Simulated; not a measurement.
Sn:
```
CELL_PARAMETERS angstrom
     -3.99989     3.99989     2.31338
      3.99989    -3.99989     2.31338
      3.99989     3.99989    -2.31338
ATOMIC_POSITIONS crystal
  Sn 0.17841 0.17841 0.35682
  Sn 0.17841 0.82159 0.00000
  Sn 0.82159 0.17841 0.00000
  Sn 0.82159 0.82159 0.64318
```

Relaxed with PBEsol. Special points in fractions of this cell's reciprocal vectors: Γ (0.000, 0.000, 0.000); X (0.000, 0.000, 0.500); M (-0.500, 0.500, 0.500); Z (0.334, 0.334, -0.334); Z0 (-0.334, 0.666, 0.334); P (0.250, 0.250, 0.250); N (0.000, 0.500, 0.000).

List the band energies nearest the Fermi level at these points for PBEsol in a plane-wave PAW code.

In eV from the Fermi level; about four levels below and three above (degenerate sets whole), none deeper than 8.9 eV; points with the same levels are listed once.

```tsv
k	below	above
Γ	-2.66 -1.09 -1.09 -0.30	0.44 0.44 1.64
X	-2.07 -1.50 -1.37 -1.15	0.58 1.60 1.66
M	-8.04 -3.60 -2.30 -0.83	0.05 0.11 0.11
Z	-3.96 -2.91 -1.08 -1.08	2.24 2.28 3.67
P	-1.60 -1.60 -1.55 -0.21	1.25 1.25 2.58
N	-3.23 -2.63 -1.78 -1.12	0.93 1.41 3.00
```

Space group I4/mmm. This is a hypothetical form of tin, made by putting Sn on the sites of a known structure type, and not one of tin's known phases; it is computed at zero pressure and temperature. The PBEsol relaxation kept the symmetry of its start; its stability against distortions is not shown here. The volume moved by 38 % from the start of the relaxation. Scalar-relativistic: spin–orbit coupling is off unless named, which matters more the heavier the elements.

Potentials: the earlier of the program's two PAW sets. The files were generated under PBE; for other functionals the program regenerates the frozen cores, and for LDA and PBEsol the local potential too.
